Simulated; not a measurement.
**ThPb₃, a database entry at a rescaled volume**

```
Pb Th
1.0
     4.84233    0.00000    0.00000
     0.00000    4.84233    0.00000
     0.00000    0.00000    4.84233
Pb Th
3 1
Direct
  0.00000 0.50000 0.50000
  0.50000 0.00000 0.50000
  0.50000 0.50000 0.00000
  0.00000 0.00000 0.00000
```

Level: PBEsol, no spin polarisation; 420 eV; 7×7×7 Γ-centred mesh; fermi-dirac occupations (width 0.1 eV); the program, fixed geometry.

**Question.** Which element gives electrons and which takes them?

**Answer.** Bader charges in e: Th +1.34, Pb -0.45. In the mean Th gives up most and Pb takes most.

**Question.** Is there a gap?

**Answer.** It is a metal, with about 3.2 states/eV a cell as the mean within 0.25 eV of the Fermi level, mostly Pb p (44 %), Th f (26 %) and Th d (21 %).

**Question.** Are the atoms at rest?

**Answer.** The forces vanish by the symmetry of the sites.

**Question.** What do density and ELF say about some of the short contacts?

**Answer.** Pb–Pb at 3.42 Å: least valence density 0.14 e/Å³ and ELF 0.24 there. Pb–Th at 3.42 Å: least valence density 0.17 e/Å³ and ELF 0.25 there. Both are smooth PAW fields, read partly inside the augmentation spheres.

**Question.** Is the cell too large or too small?

**Answer.** The pressure is -0.3 GPa (compression positive), so with the atoms held at these fractions the cell is close to zero pressure.

**Question.** Is it stable against the elements?

**Answer.** -0.28 eV an atom against the elements' usual phases (free molecules for gases, crystals otherwise, with no correction for O₂ or N₂), so it is bound against them; other compounds may still compete. Relaxing would lower it.

Origin: a database entry at a rescaled volume.

Cost: the run behind this (4 atoms in its input) took 21 s of wall time on one thread (processor not recorded). The program was a development build.
